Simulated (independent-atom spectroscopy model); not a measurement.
Electron backscattering and penetration of Na₂Nd₂Ti₃O₁₀

Material: Na₂Nd₂Ti₃O₁₀, density 4.968 g/cm³ (from a DFT-relaxed cell). Monte Carlo simulation with 6000 electron tracks, free-atom Dirac elastic cross sections and the Joy-Luo stopping power; no straggling, secondaries or channelling.

Beam tilt 0° from the normal.

```
beam (keV)  backscatter coefficient  mean exit energy / beam energy  depth holding 99 % of tracks (nm)  median deposition depth (nm)  radius holding 90 % of exits (nm)
         5                     0.27                            0.68                                200                            64                                100
        15                     0.30                            0.68                               1100                           360                                650
        30                     0.28                            0.69                               3600                          1200                               2100
```

Run: 1.2 s of CPU time on 1 thread of Intel(R) Xeon(R) Processor @ 2.60GHz (shared host), peak memory 0.87 GiB.
